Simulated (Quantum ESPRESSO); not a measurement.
**Quadrupole interaction in LiP(HO)2 (changed cell)**

```yaml
crystal:
  lattice:
    - [4.74692, -2.75587, 0.00000]
    - [4.74692, 2.75587, 0.00000]
    - [-2.11828, 0.00000, 6.23973]
  atoms:
    - { symbol: Li, position: [0.25030, 0.74970, 0.00000] }
    - { symbol: Li, position: [0.74970, 0.25030, 0.00000] }
    - { symbol: H, position: [0.64309, 0.04669, 0.41565] }
    - { symbol: H, position: [0.35691, 0.95331, 0.58435] }
    - { symbol: H, position: [0.95331, 0.35691, 0.58435] }
    - { symbol: H, position: [0.04669, 0.64309, 0.41565] }
    - { symbol: P, position: [0.81046, 0.81046, 0.27439] }
    - { symbol: P, position: [0.18954, 0.18954, 0.72561] }
    - { symbol: O, position: [0.91684, 0.91684, 0.14430] }
    - { symbol: O, position: [0.08316, 0.08316, 0.85570] }
    - { symbol: O, position: [0.64786, 0.64786, 0.15723] }
    - { symbol: O, position: [0.35214, 0.35214, 0.84277] }
```
The cell was made here from a computed Materials Project entry: O11 and its equivalents moved by 0.04 Å along (1.00, 0.00, 0.02), space group kept. The parent is LiP(HO)2 in C2/m; whether this form has been observed was not checked. Stability against distortions was not tested.

Convention: |Vzz| is the largest principal value, η_Q = (Vxx − Vyy)/Vzz, |C_Q| = |eQVzz/h|. Cores are frozen. Against all-electron runs on small test molecules, this scheme's |Vzz| missed by −3 to +1 % on H, −2 to +6 % on O. P had no test against all-electron runs.

Quadrupole moments taken as inputs (sizes, barn, from the tables of PySCF and pymatgen): ⁷Li 0.0401, ²H 0.00286, ¹⁷O 0.0256.

Problem. What do the calculations give at each independent site (field gradients by PBE PAW (JTH datasets; density from pw.x of a modified build of Quantum ESPRESSO, gradients reconstructed from it by a script), 30 Ha, k-mesh 5×5×4 through Γ)?

Solution. 
```tsv
site	site symmetry	Vzz (10²¹ V/m²)	η_Q	∣C_Q∣ (MHz)
Li (atoms 1, 2)	2	under 0.2	–	under 0.19 (⁷Li)
H (atoms 3, 4, 5, 6)	1	1.56	0.01	0.11 (²H)
P (atoms 7, 8)	m	-1.19	0.56	–
O1 (atoms 9, 10)	m	7.87	0.13	4.87 (¹⁷O)
O2 (atoms 11, 12)	m	7.03	0.15	4.35 (¹⁷O)
```
